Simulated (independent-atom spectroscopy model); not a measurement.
Ion backscattering of Gd₅C₆Cl₃

Material: Gd₅C₆Cl₃, density 6.14 g/cm³ (from a DFT-relaxed cell). Simulated ion backscattering from a thin film (Rutherford cross sections with L'Ecuyer screening, mean atomic weights, no energy loss or resonances); ideal resolution, and atoms about as light as the ion give no peak.

Input settings:

```yaml
task: "rbs"
elements: ["Gd", "C", "Cl"]
counts: [5, 6, 3]
density: 6.14   # g/cm^3
ion: "Li"
ion_energy: 3.0   # MeV
scattering_angle: 160   # deg
```

Conditions: 3 MeV ⁷Li ions, scattering angle 160°.

| energy (keV) | assignment | relative intensity | kinematic factor | cross section (b/sr) |
| --- | --- | --- | --- | --- |
| 222 | C | 0.48 | 0.0740 | 0.0224 |
| 1378 | Cl | 4.0 | 0.4592 | 0.368 |
| 2523 | Gd | 100.0 | 0.8410 | 5.55 |
